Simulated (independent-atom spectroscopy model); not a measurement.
## Ba₂LiNi₂O₆: photoelectron survey

Material: Ba₂LiNi₂O₆, density 5.597 g/cm³ (from a DFT-relaxed cell). Simulated survey. Each area is atoms × Dirac-Hartree-Slater cross section × dipole angular factor (unpolarised light) × TPP-2M mean free path, with flat transmission and tabulated elemental binding energies, so there are no chemical shifts. The TPP-2M gap parameter is set to 0, which shortens the paths if the solid is an insulator. At this photon energy non-dipole terms are ignored and TPP-2M is extrapolated. Listed are full shells bound by more than 14 eV, with kinetic energy above 150 eV and area above 1 % of the strongest (a doublet is listed only if both partners pass the cuts on binding and kinetic energy, and then whole if its stronger partner passes 1 %); Auger lines and the 2s levels of N, O and F are left out, and shallow levels are bands in real solids.

Input settings:

```yaml
task: "xps"
elements: ["Ba", "Li", "Ni", "O"]
counts: [2, 1, 2, 6]
density: 5.597   # g/cm^3
photon_energy: 5414.7   # eV
source_analyser_angle: 54.7   # deg
valence_electrons: 61
tpp_gap_parameter: 0.0   # eV
```

Conditions: photon energy 5414.7 eV, 54.7° between source and analyser.

```csv
binding energy (eV),assignment,relative intensity
14.8,Ba 5p3/2,3.5
17.0,Ba 5p1/2,2.0
30.3,Ba 5s,2.6
66.2,Ni 3p3/2,5.1
68.0,Ni 3p1/2,2.8
89.9,Ba 4d5/2,10.8
92.6,Ba 4d3/2,7.8
110.8,Ni 3s,7.9
178.6,Ba 4p3/2,23.7
192.0,Ba 4p1/2,13.2
253.5,Ba 4s,13.9
532.0,O 1s,25.4
780.5,Ba 3d5/2,55.3
795.7,Ba 3d3/2,39.8
852.7,Ni 2p3/2,36.3
870.0,Ni 2p1/2,19.4
1008.6,Ni 2s,46.5
1063.0,Ba 3p3/2,100.0
1137.0,Ba 3p1/2,54.7
1293.0,Ba 3s,49.3
```

Question: How do the shares of the listed intensity compare with the atomic fractions?

Answer: Ba: 72.4 % of the intensity, 18.2 % of the atoms; Ni: 22.7 % of the intensity, 18.2 % of the atoms; O: 4.9 % of the intensity, 54.5 % of the atoms. Subshell cross sections and mean free paths differ from peak to peak. No peak is listed for Li (not excited, outside the range or under the cut).
